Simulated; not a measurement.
A starting guess for Cu:

```yaml
crystal:
  lattice:
    - [2.40000, 0.00000, 0.00000]
    - [0.00000, 2.40000, 0.00000]
    - [0.00000, 0.00000, 2.40000]
  atoms:
    - { symbol: Cu, position: [0.00000, 0.00000, 0.00000] }
```

Q: What pressure does PBE (plane waves, PAW) find here?

A: 0.8 GPa.

Q: Cell and atoms are relaxed under the start's symmetry. What changes?

A: The volume grows by 0.8 % and the energy changes by 0 meV/atom; space group Pm-3m. Structure at the end of this first relaxation, on a 14×14×14 k-mesh:
```yaml
crystal:
  lattice:
    - [2.40637, 0.00000, 0.00000]
    - [0.00000, 2.40637, 0.00000]
    - [0.00000, 0.00000, 2.40637]
  atoms:
    - { symbol: Cu, position: [0.00000, 0.00000, 0.00000] }
```

The start of the workflow was typed in or built on a structure type; neither database checked (COD, Materials Project) lists it. It is not the phase usual at ambient conditions (space group No. 225). Symmetry was held in the PBE relaxation; its stability against distortions is not shown here. The run is not spin-polarised.

Potentials: the later of the program's two PAW sets.
